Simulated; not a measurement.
# AlZnInO₄: computed property card

AlZnInO4:
```cif
data_AlInO4Zn
_chemical_formula_sum 'In1 Al1 Zn1 O4'
_space_group_name_H-M_alt 'P 1'
_space_group_IT_number 1
_cell_length_a 8.74290
_cell_length_b 8.74290
_cell_length_c 8.74290
_cell_angle_alpha 21.466
_cell_angle_beta 21.466
_cell_angle_gamma 21.466
loop_
_space_group_symop_operation_xyz
  'x, y, z'
loop_
_atom_site_label
_atom_site_type_symbol
_atom_site_fract_x
_atom_site_fract_y
_atom_site_fract_z
_atom_site_occupancy
In1 In 0.99570 0.99570 0.99570 1
Al1 Al 0.21280 0.21280 0.21280 1
Zn1 Zn 0.78163 0.78163 0.78163 1
O1 O 0.13917 0.13917 0.13917 1
O2 O 0.87950 0.87950 0.87950 1
O3 O 0.28616 0.28616 0.28616 1
O4 O 0.70503 0.70503 0.70503 1
```

Space group R3m (No. 160); conventional cell a = b = 3.256 Å, c = 25.615 Å, α = β = 90.00°, γ = 120.00°.

Method: the unnamed program at the PBEsol level (PAW). Structure relaxed to zero pressure with the same functional. Other levels are named where they apply.

Cell and energy:

```json
{
  "volume_per_atom": "11.20 Å³",
  "density": "5.74 g/cm³",
  "Formation energy from the elements (no fitted shifts)": "-198 kJ/mol-atom"
}
```

Electronic structure:

```json
{
  "band_gap": "1.80 eV (smallest direct gap 1.81 eV)",
  "valence_band_maximum": "at T",
  "conduction_band_minimum": "at Γ",
  "electron_effective_mass": "0.25 mₑ (isotropic)"
}
```

Mechanics:

```json
{
 "Bulk modulus (Birch–Murnaghan fit)": "178 GPa",
 "Pressure derivative B′": "4.4"
}
```

Dielectric response:

```json
{
 "Electronic dielectric constant ε∞ (DFPT)": "4.18 (xx = yy), 4.03 (zz)",
 "Static dielectric constant ε0 (ions relaxed, cell fixed)": "9.53 (xx = yy), 11.3 (zz)",
 "Born charges (a third of the trace)": "In +3.14, Al +2.95, Zn +2.14, O -2.09 to -2.03 e"
}
```

Phonons:

```json
{
 "Highest zone-centre frequency (without LO–TO term)": "674 cm⁻¹",
 "zone_centre_stability": "no imaginary mode at Γ"
}
```

A made-up cell: these elements were put on the sites of a structure type; neither database checked (COD, Materials Project) lists it. Its standing as an ambient phase is unchecked. Symmetry was held in the PBEsol relaxation. The references are the lowest solids computed at this level, not always the standard phases (solids in place of the gases). Spin–orbit coupling is left out wherever it is not named.

Potentials: the earlier of the program's two PAW sets. The files were generated under PBE; for other functionals the program regenerates the frozen cores, and for LDA and PBEsol the local potential too.
